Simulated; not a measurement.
In PBEsol (plane waves, PAW), AlN in the tetragonal phase (P4_2/mnm; Al on 4g, N on 4f) relaxes to a = 5.294 Å, c = 3.109 Å. Its formation energy from the elements is -1.42 eV/atom, with no fitted shifts.

It is gapped at this level: 3.75 eV (smallest direct gap 3.76 eV). The valence maximum lies on the M–Γ line, 88 % of the way from M and the conduction minimum at Γ. HSE06 on the same cell gives 5.15 eV. The electron mass is 0.32, 0.32, 0.34 mₑ (principal values). The hole mass is 0.46, 1.5, 3.6 mₑ (principal values).

The bulk modulus is 186 GPa. The relaxed-ion elastic constants in GPa are C11 = 260, C12 = 145, C13 = 128, C33 = 399, C44 = 99.8, C66 = 128. The elastic constants imply a Debye temperature near 831 K. Perturbation theory gives ε∞ = 4.47 (xx = yy), 4.35 (zz). Letting the ions move raises it to ε0 = 8.85 (xx = yy), 7.33 (zz). Born charges are Al +2.55, N -2.55 e. The phonon dispersion is stable (no imaginary branch). Without the LO–TO term the highest mode at Γ lies at 804 cm⁻¹.

The start of the workflow was typed in or built on a structure type; neither database checked (COD, Materials Project) lists it. It is not the phase usual at ambient conditions (space group No. 186, 216). Symmetry was held in the PBEsol relaxation. The references are the lowest solids computed at this level, not always the standard phases (solids in place of the gases).

Potentials: the later of the program's two PAW sets.
